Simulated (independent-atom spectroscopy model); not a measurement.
Simulated for a thin foil from relativistic binary-encounter-Bethe cross sections with tabulated yields, Coster-Kronig feeding and branching; no absorption or detector response. Only a fixed set of main lines is modelled (Kα, Kβ; from Sc Lℓ, Lη, Lα, Lβ1-4,6,15, Lγ1-3; from Gd Mα and Mβ, which are rough), and Siegbahn partners within 80 eV are merged at their weighted mean. Lines under 0.5 % are left out. Conditions: 120 keV beam, spectrum up to 20 keV.

Question: Which composition gives this spectrum?

```tsv
energy (keV)	relative intensity
1.487	100.0
1.554	1.3
1.902	1.7
2.166	43.8
2.257	15.7
2.329	3.6
2.367	1.1
2.664	0.53
16.521	6.0
16.615	11.4
18.617	2.9
```

In this model the signal per atom, relative to the largest, is 0.761 for the peak at 1.487, 1.00 for the peak at 2.166.

A. Nb₂Al
B. Nb₃Al
C. NbAl₃
D. Nb₂Al₃

Answer: C. Assignments: 1.487 Al Kα1,2, 1.554 Al Kβ1,3, 1.902 Nb Lℓ, 2.166 Nb Lα1,2, 2.257 Nb Lβ1, 2.329 Nb Lβ3,4, 2.367 Nb Lβ2,15, 2.664 Nb Lγ2,3, 16.521 Nb Kα2, 16.615 Nb Kα1, 18.617 Nb Kβ1,3. Intensity over signal per atom gives Al 100.0/0.761 ≈ 130, Nb 43.8/1.00 ≈ 44, in the ratio 3 : 1.
